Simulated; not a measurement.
**Computed properties of B2O3**

B2O3:
```yaml
crystal:
  lattice:
    - [4.28947, 0.00000, 0.00000]
    - [-2.14473, 3.71479, 0.00000]
    - [0.00000, 0.00000, 8.05249]
  atoms:
    - { symbol: B, position: [0.75738, 0.60456, 0.77349] }
    - { symbol: B, position: [0.39544, 0.15282, 0.10682] }
    - { symbol: B, position: [0.84718, 0.24262, 0.44016] }
    - { symbol: B, position: [0.60456, 0.75738, 0.22651] }
    - { symbol: B, position: [0.15282, 0.39544, 0.89318] }
    - { symbol: B, position: [0.24262, 0.84718, 0.55984] }
    - { symbol: O, position: [0.16297, 0.56128, 0.45838] }
    - { symbol: O, position: [0.43872, 0.60168, 0.79171] }
    - { symbol: O, position: [0.39832, 0.83703, 0.12504] }
    - { symbol: O, position: [0.56128, 0.16297, 0.54162] }
    - { symbol: O, position: [0.60168, 0.43872, 0.20829] }
    - { symbol: O, position: [0.83703, 0.39832, 0.87496] }
    - { symbol: O, position: [0.00000, 0.85259, 0.66667] }
    - { symbol: O, position: [0.14741, 0.14741, 0.00000] }
    - { symbol: O, position: [0.85259, 0.00000, 0.33333] }
```

Space group P3_121 (No. 152); conventional cell a = b = 4.289 Å, c = 8.052 Å, α = β = 90.00°, γ = 120.00°.

Method: plane-wave PAW LDA. Geometry: relaxed at this level of theory. Other levels are named where they apply.

### Cell and energy

| Property | Value |
|---|---|
| Volume per atom | 8.55 Å³ |
| Density | 2.70 g/cm³ |
| Formation energy from the elements (no fitted shifts) | -2.50 eV/atom |

### Electronic structure

| Item | Result |
|---|---|
| Band gap | 6.37 eV (indirect) |
| Valence-band maximum | off the standard path, at k = (-0.125, 0.469, 0.385) |
| Conduction-band minimum | on the Γ–A line, 89 % of the way from Γ (2 equivalent valleys) |
| Smallest direct gap on the standard path | 6.65 eV |
| Electron effective mass | 1.3, 1.5, 1.5 mₑ (principal values) |
| Weight of the conduction-edge state by species (Voronoi cells) | B 66 %, O 34 % |
| Weight of the valence-edge state by species (Voronoi cells) | O 93 %, B 7 % |

### Mechanics

| Property | Result |
|---|---|
| Bulk modulus (Birch–Murnaghan fit) | 49.5 GPa |
| Pressure derivative B′ | 6.7 |
| Elastic constants (relaxed ions, GPa) | C11 = 185, C12 = 46.8, C13 = 11.0, C14 = -14.8, C33 = 76.2, C44 = 57.1 |
| Mechanical stability | stable (all eigenvalues of C positive) |
| Hill bulk and shear moduli | 58.0 and 58.6 GPa |
| Young's modulus | 132 GPa |
| Poisson's ratio | 0.12 |
| Debye temperature from the elastic constants | 743 K |
| Piezoelectric stress constants (proper, relaxed ions, C/m²) | e11 = -0.24, e12 = e26 = 0.24, e14 = 0.17, e25 = -0.17 |

### Dielectric response

| Item | Result |
|---|---|
| Electronic dielectric constant ε∞ (DFPT) | 3.01 (xx = yy), 2.94 (zz) |
| Static dielectric constant ε0 (ions relaxed, cell fixed) | 6.09 (xx = yy), 6.49 (zz) |
| Born charges (a third of the trace) | B +2.52, O -1.69 to -1.66 e |

### Phonons

| Property | Value |
|---|---|
| Highest zone-centre frequency (without LO–TO term) | 1473 cm^-1 |
| Zone-centre stability | no imaginary mode at Γ |
| Dynamical stability on the path | stable (no imaginary branch) |
| Zero-point energy | 131.8 meV/atom |
| Vibrational entropy at 300 K | 10.9 J/(K·mol of atoms) |

The workflow started from a Materials Project entry (that database holds measured and hypothetical structures alike); the Crystallography Open Database files this formula in space group No. 152, but the cells were not matched. Its standing as an ambient phase is unchecked. The cell was relaxed with LDA under the symmetry of its start. The references are the lowest solids computed at this level, not always the standard phases (solids in place of the gases).

Potentials: the later of the program's two PAW sets.
